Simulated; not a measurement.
Input:

BP:
```
CELL_PARAMETERS angstrom
      3.19821     0.00000     0.00000
     -1.59911     2.76974     0.00000
      0.00000     0.00000     7.96683
ATOMIC_POSITIONS crystal
  B  0.33333 0.66667 0.25000
  P  0.66667 0.33333 0.25000
  P  0.33333 0.66667 0.75000
  B  0.66667 0.33333 0.75000
```

This is the r²SCAN+D4-relaxed structure.

**Question.** All from r²SCAN+D4 (plane waves, PAW), unless another level is named. Estimate the Bader charges.

**Answer.** B +1.18, P -1.18 e.

Space group P6_3/mmc. The start of the workflow was typed in or built on a structure type; neither database checked (COD, Materials Project) lists it. It is not the phase usual at ambient conditions (space group No. 216). The cell was relaxed with r²SCAN+D4 under the symmetry of its start; whether a distortion lowers the energy is not shown.

Potentials: the earlier of the program's two PAW sets. The files were generated under PBE; for other functionals the program regenerates the frozen cores, and for LDA and PBEsol the local potential too.
